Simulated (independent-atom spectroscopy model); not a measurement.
X-ray reflectivity of PbS / Si

Model calculation of the specular X-ray reflectivity by Parratt recursion with Névot-Croce roughness and Henke factors; no beam divergence or background; θ is the grazing angle of incidence, not 2θ. Photon energy 10000 eV; layers from the top.

```
layer  density (g/cm³)  thickness (nm)  roughness of its top (nm)
  PbS             6.74            21.2                       0.79
   Si             2.33       substrate                       0.52
```

(θ (°), log₁₀ R): (0.090, -0.02), (0.130, -0.04), (0.170, -0.05), (0.210, -0.08), (0.250, -0.17), (0.290, -0.62), (0.330, -1.38), (0.370, -1.23), (0.410, -1.98), (0.450, -2.24), (0.490, -1.92), (0.530, -2.29), (0.570, -3.38), (0.610, -2.66), (0.650, -2.58), (0.690, -3.10), (0.730, -4.07), (0.770, -3.17), (0.810, -3.14), (0.850, -3.73), (0.890, -4.70), (0.930, -3.68), (0.970, -3.65), (1.010, -4.23), (1.050, -5.43), (1.090, -4.18), (1.130, -4.12), (1.170, -4.65), (1.210, -6.12), (1.250, -4.68), (1.290, -4.58), (1.330, -5.03), (1.370, -6.25), (1.410, -5.18), (1.450, -5.02), (1.490, -5.38), (1.530, -6.26), (1.570, -5.67), (1.610, -5.47), (1.650, -5.74), (1.690, -6.37), (1.730, -6.12), (1.770, -5.92), (1.810, -6.11), (1.850, -6.57), (1.890, -6.54), (1.930, -6.36), (1.970, -6.49), (2.010, -6.84), (2.050, -6.92), (2.090, -6.80), (2.130, -6.89), (2.170, -7.15), (2.210, -7.28), (2.250, -7.23), (2.290, -7.29), (2.330, -7.50), (2.370, -7.64), (2.410, -7.65), (2.450, -7.71)

The reflectivity stays below one half from 0.29° on. Away from its ends the grid shows 13 minima deeper than 0.02 in log₁₀ R, and log₁₀ R is -7.7 at 2.45°.
